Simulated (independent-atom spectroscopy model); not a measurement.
Simulated without chemical shifts from Dirac-Slater cross sections, dipole angular factors and TPP-2M paths; analyser transmission is flat. The TPP-2M gap parameter is set to 0, which shortens the paths if the solid is an insulator. At this photon energy non-dipole terms are ignored and TPP-2M is extrapolated. Listed are full shells bound by more than 14 eV, with kinetic energy above 150 eV and area above 1 % of the strongest (a doublet is listed only if both partners pass the cuts on binding and kinetic energy, and then whole if its stronger partner passes 1 %); Auger lines and the 2s levels of N, O and F are left out, and shallow levels are bands in real solids. Conditions: photon energy 9251.7 eV, 60° between source and analyser; density 5.983 g/cm³.

Q: Which composition gives this spectrum?

```csv
binding energy (eV),relative intensity
74.1,2.3
453.8,1.5
460.2,0.80
560.9,5.9
574.1,4.9
583.8,2.6
696.0,15.9
4966.0,46.3
5989.0,100.0
```

In this model the signal per atom, relative to the largest, is 1.00 for the peak at 5989.0, 0.926 for the peak at 4966.0.

A. Ti₂Cr
B. TiCr₂
C. Ti₂Cr₃
D. Ti₃Cr₂

A: B. Assignments: 74.1 Cr 3s, 453.8 Ti 2p3/2, 460.2 Ti 2p1/2, 560.9 Ti 2s, 574.1 Cr 2p3/2, 583.8 Cr 2p1/2, 696.0 Cr 2s, 4966.0 Ti 1s, 5989.0 Cr 1s. Intensity over signal per atom gives Cr 100.0/1.00 ≈ 100, Ti 46.3/0.926 ≈ 50, in the ratio 2 : 1.
